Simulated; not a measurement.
Problem. HfTc (CsCl type, space group No. 221) is relaxed with PBEsol in a plane-wave PAW code. What lattice parameters of the conventional cell result?

Solution. a = 3.227 Å.

Space group Pm-3m (CsCl type). The workflow started from an entry of the Crystallography Open Database (COD). Its standing as an ambient phase is unchecked. Symmetry was held in the PBEsol relaxation; of distortions, only those at the zone centre were tested. No spin polarisation was allowed. Scalar-relativistic: spin–orbit coupling is off unless named, which matters more the heavier the elements.

Potentials: the later of the program's two PAW sets.
